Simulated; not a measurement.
One crystal and one scan (energy over volume and axial ratio) at two levels, r2SCAN (plane waves to 500 eV, PAW, scalar-relativistic) and PBE (plane waves to 420 eV, PAW, scalar-relativistic), each from its own relaxed cell and on its own mesh. The cell shown is that of r2SCAN.

Mg2Sn (antifluorite type, space group Fm-3m)

```yaml
crystal:
  lattice:
    - [0.00000, 3.38086, 3.38086]
    - [3.38086, 0.00000, 3.38086]
    - [3.38086, 3.38086, 0.00000]
  atoms:
    - { symbol: Sn, position: [0.00000, 0.00000, 0.00000] }
    - { symbol: Mg, position: [0.25000, 0.25000, 0.25000] }
    - { symbol: Mg, position: [0.75000, 0.75000, 0.75000] }
```

Two coordinates are scanned: the volume, and the ratio of the stretch along z (the conventional c axis) to the stretch across it. Atoms keep their fractional coordinates.

The energy includes the smearing's −TS. Mg2Sn was relaxed with its symmetry unable to fall. As the smearing reaches across the gap at some points, the response to shear is sensitive to the k mesh, so small differences along c/a are uncertain. With partly filled bands, the response to shear is sensitive to the k mesh, so small differences along c/a are uncertain. Percentages come from the unrounded values. Both scans cover V/V₀ from 0.960 to 1.040 and (c/a)/(c/a)₀ from 0.880 to 1.120.

Results of r2SCAN:

```
Property                                                     Result
-----------------------------------------------------------  ------
Lattice constant a (Å)                                        6.762
Shear modulus C′ = (C11 − C12)/2 (fit, atoms clamped) (GPa)      31
```

**Question.** What does PBE give for the same quantities?

**Answer.** 
```json
[
 {"quantity": "Lattice constant a (Å)", "PBE": "6.816", "r2SCAN − PBE": "-0.054 (-0.8 %)"},
 {"quantity": "Shear modulus C′ = (C11 − C12)/2 (fit, atoms clamped) (GPa)", "PBE": "22", "r2SCAN − PBE": "+9 (+37 %)"}
]
```

r2SCAN gives the higher value for: shear modulus C′. r2SCAN gives the lower value for: lattice constant a. (PBE) At this level the bands of Mg2Sn touch or barely overlap; measurements give the solid a gap. Neither level is exact: the differences show how much the result hangs on the functional.

(A scan under strain: stresses follow from slopes of the energy per volume, elastic moduli from its curvatures.)
